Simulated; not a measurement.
The relaxed structure here is a generated cell of Pd: the first start was made by placing the elements on the sites of a structure type, and the end was not matched to a known phase here, so it may be hypothetical. Known forms of Pd include space group No. 225.

One stationary structure of Pd. These are PBEsol (plane waves to 420 eV, PAW, scalar-relativistic) values and carry that method's errors.

```xyz
2
Lattice="0.0000 2.8426 2.8426 2.8426 0.0000 2.8426 2.8426 2.8426 0.0000" Properties=species:S:1:pos:R:3 pbc="T T T"
Pd     4.2639     4.2639     4.2639
Pd     2.8426     2.8426     2.8426
```

**Question.** Determine the symmetry and give the standard cell with its independent sites.

**Answer.** Space group Fd-3m, origin choice 1 (No. 227); a = b = c = 5.685 Å, α = β = γ = 90.00°

```tsv
atom	site	symmetry	x	y	z
Pd	8a	-43m	0.0000	0.0000	0.0000
```

This is the diamond type.

**Question.** Give the shortest distances between elements (the closest pairs, up to four, under 3.6 Å).

**Answer.** Pd–Pd 2.46 Å.

The volume per atom is 22.97 Å³ and the density is 7.69 g/cm³. The band gap is zero (metallic) and the density of states at the Fermi level is about 3.7 states/eV/atom (0.05 eV Fermi–Dirac broadening, 14×14×14 k-mesh).

No spin polarisation in the result. A magnetic state may lie lower.

The run could not lower the symmetry of its start; a shaken copy of this end point relaxes with PBEsol to Fm-3m (No. 225), 1.36 eV/atom lower.
